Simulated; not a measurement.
An input:

Input:
```yaml
crystal:
  lattice:
    - [1.5694526691, -5.7878622284, 0.0]
    - [1.5694526691, 5.7878622284, 0.0]
    - [0.0, 0.0, 3.2846857186]
  atoms:
    - { symbol: Al, position: [0.0, 0.0, 0.0] }
    - { symbol: Nb, position: [0.3575745027, 0.6424254973, 0.5] }
    - { symbol: Nb, position: [0.6424254973, 0.3575745027, 0.5] }
    - { symbol: B, position: [0.2103588036, 0.7896411964, 0.0] }
    - { symbol: B, position: [0.7896411964, 0.2103588036, 0.0] }
kpoints:
  mp_grid: { grid: [13, 13, 12] }
basis: { xc_grid: 2 }
hamiltonian:
  xc: pbesol
  pseudopotentials: { kind: paw }
scf:
  occupations: { method: gaussian, width: 0.05 }
relax:
  f_tol: 0.002
  max_steps: 60
  cell: { stress_tol: 0.03 }
output: { eigenvalues: true }
```

Problem. How many symmetry operations and irreducible k-points will the run report?

Solution. 8 operations, 343 of 2028 k-points.

Problem. With a cutoff of 420 eV, how many plane waves at Γ?

Solution. 1189.

It took about 2.9 core-minutes (a rough figure) on shared server cores.

Space group Cmmm. The start of the workflow was typed in or built on a structure type; neither database checked (COD, Materials Project) lists it. Its standing as an ambient phase is unchecked. The PBEsol relaxation kept the symmetry of its start; whether a distortion lowers the energy is not shown. No spin polarisation was allowed.

Potentials: the later of the program's two PAW sets.

The program is a plane-wave DFT code.
